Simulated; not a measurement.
HfGeN$_{4}$Si:
```yaml
crystal:
  lattice:
    - [3.07844, 0.00000, 0.00000]
    - [-1.53922, 2.66601, 0.00000]
    - [0.00000, 0.00000, 40.00000]
  atoms:
    - { symbol: N, position: [0.66667, 0.33333, 0.41257] }
    - { symbol: Si, position: [0.00000, 0.00000, 0.42388] }
    - { symbol: N, position: [0.00000, 0.00000, 0.46740] }
    - { symbol: Hf, position: [0.33333, 0.66667, 0.49727] }
    - { symbol: N, position: [0.66667, 0.33333, 0.52689] }
    - { symbol: Ge, position: [0.66667, 0.33333, 0.57317] }
    - { symbol: N, position: [0.00000, 0.00000, 0.58743] }
```
The layer is periodic in x and y and isolated along z.

Relaxed with r²SCAN+D4. Special points in fractions of this cell's reciprocal vectors: Γ (0.000, 0.000, 0.000); M (0.500, 0.000, 0.000); K (0.333, 0.333, 0.000).

**Question.** List the band energies nearest the valence-band maximum at these points for the unnamed program at the r²SCAN+D4 with spin–orbit coupling level (PAW).

**Answer.** In eV from the valence-band maximum; about four levels below and three above (degenerate sets whole), none deeper than 8.9 eV; points with the same levels are listed once.

```tsv
k	below	above
Γ	-0.08 -0.08 0.00 0.00	2.42 2.42 3.91 3.91
M	-0.71 -0.71 -0.56 -0.56	1.65 1.65 3.90 3.90
K	-1.41 -1.36 -0.92 -0.88	4.91 4.92 4.93
```

Space group P3m1 (Janus MA2Z4-type). The layer was typed in or built on a layer type; whether it exists free-standing was not checked. The cell was relaxed with r²SCAN+D4 under the symmetry of its start; whether a distortion lowers the energy is not shown. No spin polarisation was allowed.

Potentials: the later of the program's two PAW sets.
